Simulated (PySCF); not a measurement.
A molecule has these computed properties:

```
Item                                                                                                       Result
-----------------------------------------------------------------------------------------------------  ----------
mean static polarisability (M06-2X/def2-TZVPD, PySCF; gas phase, geometry TPSSh-D3(BJ)/def2-TZVPD)     20.6 bohr³
highest occupied level (M06-2X/def2-TZVPD, PySCF; gas phase, geometry TPSSh-D3(BJ)/def2-TZVPD)          -20.51 eV
mean static polarisability (CAM-B3LYP/def2-TZVPD, PySCF; gas phase, geometry B3LYP-D3(BJ)/def2-TZVPD)  20.8 bohr³
highest occupied level (CAM-B3LYP/def2-TZVPD, PySCF; gas phase, geometry B3LYP-D3(BJ)/def2-TZVPD)       -20.65 eV
orbital gap (CAM-B3LYP/def2-TZVPD, PySCF; gas phase, geometry B3LYP-D3(BJ)/def2-TZVPD)                   15.68 eV
orbital gap (M06-2X/def2-TZVPD, PySCF; gas phase, geometry TPSSh-D3(BJ)/def2-TZVPD)                      15.34 eV
```

Q: To which candidate do these values belong?
A) H4P+ (SMILES [PH4+])
B) H5PSi (SMILES [SiH3]P)
C) H6BP (SMILES B.P)
D) H4BP (SMILES BP)

A: A, H4P+ (SMILES [PH4+]). The others differ: H4BP (SMILES BP) has highest occupied level -8.49 eV (M06-2X/def2-TZVPD, PySCF; gas phase, geometry B3LYP-D3(BJ)/def2-TZVP) and orbital gap 7.61 eV (M06-2X/def2-TZVPD, PySCF; gas phase, geometry B3LYP-D3(BJ)/def2-TZVP); H5PSi (SMILES [SiH3]P) has highest occupied level -8.59 eV (M06-2X/def2-TZVPD, PySCF; gas phase, geometry B3LYP-D3(BJ)/def2-TZVP) and orbital gap 8.95 eV (M06-2X/def2-TZVPD, PySCF; gas phase, geometry B3LYP-D3(BJ)/def2-TZVP); H6BP (SMILES B.P) has mean static polarisability 47.3 bohr³ (CAM-B3LYP/def2-TZVPD, PySCF; gas phase, geometry B3LYP-D3(BJ)/def2-TZVP) and highest occupied level -10.04 eV (CAM-B3LYP/def2-TZVPD, PySCF; gas phase, geometry B3LYP-D3(BJ)/def2-TZVP).
